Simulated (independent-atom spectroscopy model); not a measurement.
Cs₂LiYCl₆: ion backscattering

Material: Cs₂LiYCl₆, density 3.309 g/cm³ (from a cell in the Crystallography Open Database). Calculated for a thin film: kinematic factor at the mean atomic weight, Rutherford cross section in the laboratory frame with L'Ecuyer screening, area = atoms × cross section. Energy loss, isotope splitting and nuclear resonances are left out, resolution is ideal, and atoms about as light as the ion give no peak.

Input settings:

```yaml
task: "rbs"
elements: ["Cs", "Li", "Y", "Cl"]
counts: [2, 1, 1, 6]
density: 3.309   # g/cm^3
ion: "H"
ion_energy: 0.1   # MeV
scattering_angle: 150   # deg
```

Conditions: 0.1 MeV ¹H ions, scattering angle 150°.

```
energy (keV)  assignment  relative intensity  kinematic factor  cross section (b/sr)
        57.9          Li                0.16            0.5794                  1.29
        89.9          Cl                31.2            0.8994                  42.0
        95.9           Y                26.2            0.9586                   212
        97.2          Cs               100.0            0.9721                   404
```

Problem. How do the shares of the listed intensity compare with the atomic fractions?

Solution. Cs: 63.5 % of the intensity, 20.0 % of the atoms; Cl: 19.8 % of the intensity, 60.0 % of the atoms; Y: 16.6 % of the intensity, 10.0 % of the atoms; Li: 0.1 % of the intensity, 10.0 % of the atoms. The Rutherford cross section grows roughly as Z².
